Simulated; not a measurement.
Starting cell, hypothetical Ag (diamond):

```yaml
crystal:
  lattice:
    - [0.00000, 3.01914, 3.01914]
    - [3.01914, 0.00000, 3.01914]
    - [3.01914, 3.01914, 0.00000]
  atoms:
    - { symbol: Ag, position: [0.75000, 0.75000, 0.75000] }
    - { symbol: Ag, position: [0.50000, 0.50000, 0.50000] }
```

A phonon eigenvector at Γ is frozen into this cell: atom i moves by Q times the vector below, so Q is the largest atomic displacement, in Å. The cell is held. It is one choice among 3 degenerate patterns.

| atom | x | y | z |
|---|---|---|---|
| Ag1 | 0.000 | 0.000 | -1.000 |
| Ag2 | 0.000 | 0.000 | 1.000 |

Method: PBEsol (plane waves to 420 eV, PAW, scalar-relativistic). k mesh 13×13×13 (Γ-centred), Fermi-Dirac smearing 0.05 eV. Energies are smeared free energies. With partly filled bands, energies and forces of such displacements shift with the k mesh and the smearing. Ag was placed on the diamond prototype; in this space group it isn't among the measured cells at hand, so it is a hypothetical phase, unless it forms under other conditions; the measured ambient cells at hand have space group No. 225. Ag was relaxed with its symmetry unable to fall. The zero of ΔE is the undisplaced structure.

Question: What ΔE (eV/cell) does the calculation give at Q (Å) = -0.083, -0.067, -0.050, -0.033, 0.017, 0.050?

Answer: 
| Q (Å) | ΔE (eV/cell) |
|---|---|
| -0.083 | 0.077 |
| -0.067 | 0.049 |
| -0.050 | 0.028 |
| -0.033 | 0.012 |
| 0.017 | 0.003 |
| 0.050 | 0.028 |

(A displaced cell: forces are minus the slopes of the energy, force constants its curvatures, and phonons follow from these.)
